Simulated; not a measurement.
Consider the following.

HfRh:
```
CELL_PARAMETERS angstrom
      3.27392     0.00000     0.00000
      0.00000     3.27392     0.00000
      0.00000     0.00000     3.27392
ATOMIC_POSITIONS crystal
  Rh 0.50000 0.50000 0.50000
  Hf 0.00000 0.00000 0.00000
```

This is the PBE-relaxed structure.

**Question.** All from the unnamed program at the PBE level (PAW), unless another level is named. Predict the formation energy from the elements (no fitted shifts).

**Answer.** -818 meV/atom.

**Question.** What about the density of states at the Fermi level?

**Answer.** 0.98 states/eV per atom (mean over ±0.08 eV).

Space group Pm-3m (CsCl type). The workflow started from an entry of the Crystallography Open Database (COD). Whether it is the stable phase at ambient conditions was not checked. Symmetry was held in the PBE relaxation; its stability against distortions is not shown here. No spin polarisation was allowed. The references are the lowest solids computed at this level, not always the standard phases. Scalar-relativistic: spin–orbit coupling is off unless named, which matters more the heavier the elements.

Potentials: the later of the program's two PAW sets.
